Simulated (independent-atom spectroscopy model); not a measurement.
## LaCuS₂: electron backscattering and penetration

Material: LaCuS₂, density 5.346 g/cm³ (from a cell in the Crystallography Open Database). Monte Carlo simulation with 6000 electron tracks, free-atom Dirac elastic cross sections and the Joy-Luo stopping power; no straggling, secondaries or channelling.

Beam tilt 0° from the normal.

```tsv
beam (keV)	backscatter coefficient	mean exit energy / beam energy	depth holding 99 % of tracks (nm)	median deposition depth (nm)	radius holding 90 % of exits (nm)
2	0.33	0.70	51	15	23
5	0.33	0.71	190	58	97
30	0.35	0.71	3400	1000	1900
```

Run: 1.3 s of CPU time on 1 thread of Intel(R) Xeon(R) Processor @ 2.60GHz (shared host), peak memory 0.87 GiB.
